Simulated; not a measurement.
Input:

Si2N2O:
```yaml
crystal:
  lattice:
    - [4.46070, -2.75865, 0.00000]
    - [4.46070, 2.75865, 0.00000]
    - [0.00000, 0.00000, 4.86515]
  atoms:
    - { symbol: Si, position: [0.02568, 0.32748, 0.27106] }
    - { symbol: Si, position: [0.97432, 0.67252, 0.77106] }
    - { symbol: Si, position: [0.67252, 0.97432, 0.27106] }
    - { symbol: Si, position: [0.32748, 0.02568, 0.77106] }
    - { symbol: N, position: [0.09414, 0.34221, 0.61622] }
    - { symbol: N, position: [0.90586, 0.65779, 0.11622] }
    - { symbol: N, position: [0.65779, 0.90586, 0.61622] }
    - { symbol: N, position: [0.34221, 0.09414, 0.11622] }
    - { symbol: O, position: [0.78792, 0.21208, 0.21818] }
    - { symbol: O, position: [0.21208, 0.78792, 0.71818] }
```

This is the PBEsol-relaxed structure. Cartesian axes are those of the cell as given.

Problem. All from DFT-PBEsol with PAW potentials, unless another level is named. Estimate the Debye temperature from the elastic constants.

Solution. 830 K.

Problem. Next, the piezoelectric stress constants (proper, relaxed ions, C/m²)?

Solution. e15 = -0.18, e24 = -0.15, e31 = -0.24, e32 = -0.13, e33 = 0.37.

Problem. Give the elastic constants (relaxed ions, GPa).

Solution. C11 = 297, C22 = 228, C33 = 307, C12 = 72.9, C13 = 47.0, C23 = 31.5, C44 = 132, C55 = 57.4, C66 = 72.9.

Space group Cmc2_1. The first step of the workflow began from a Materials Project structure, measured or hypothetical; the Crystallography Open Database files this formula in space group No. 36, but the cells were not matched. Whether it is the stable phase at ambient conditions was not checked. The cell was relaxed with PBEsol under the symmetry of its start; whether a distortion lowers the energy is not shown.

Potentials: the later of the program's two PAW sets.
